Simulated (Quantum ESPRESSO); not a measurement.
Electric field gradients in SiS$_{2}$

```
S2Si
1.0
    6.42398     0.00000     0.00000
    0.00000     7.94686     0.00000
   -1.42980     0.00000     5.70307
Si S
4 8
Direct
  0.11659   0.36453   0.61257
  0.88341   0.63547   0.38743
  0.88341   0.86453   0.88743
  0.11659   0.13547   0.11257
  0.22138   0.60322   0.51438
  0.77862   0.39678   0.48562
  0.77862   0.10322   0.98562
  0.22138   0.89678   0.01438
  0.24227   0.14644   0.48416
  0.75773   0.85356   0.51584
  0.75773   0.64644   0.01584
  0.24227   0.35356   0.98416
```
The geometry is a computed Materials Project entry, not a measured one. It is SiS2 in P2₁/c; whether this form has been observed was not checked. Stability against distortions was not tested. Forces on the atoms reach 0.24 eV/Å at this level. The layers lie 3.2 Å apart; this gap hangs on dispersion, and neither it nor the stacking was checked against the measured crystal.

Computed: field gradients by the PAW reconstruction of the field gradient on a scalar-relativistic PBE ground state (a modified build of Quantum ESPRESSO, JTH datasets), 20 Ha, k-mesh 4×3×4 through Γ.

```
site                      site symmetry  Vzz (a.u.)   η_Q  ∣C_Q∣ (MHz)
------------------------  -------------  ----------  ----  -----------
Si (atoms 1, 2, 3, 4)                 1       0.069  0.66            –
S1 (atoms 5, 6, 7, 8)                 1      -1.294  0.67   20.6 (³³S)
S2 (atoms 9, 10, 11, 12)              1      -1.372  0.74   21.9 (³³S)
```

Quadrupole moments taken as inputs (sizes, barn, from the tables of PySCF and pymatgen): ³³S 0.0678.

Principal values are ordered |Vxx| ≤ |Vyy| ≤ |Vzz|, η = (Vxx − Vyy)/Vzz, and C_Q = eQVzz/h is given by its size. Cores are frozen. Against all-electron runs on small test molecules, this scheme's |Vzz| missed by −6 % on Si, −3 % on S.
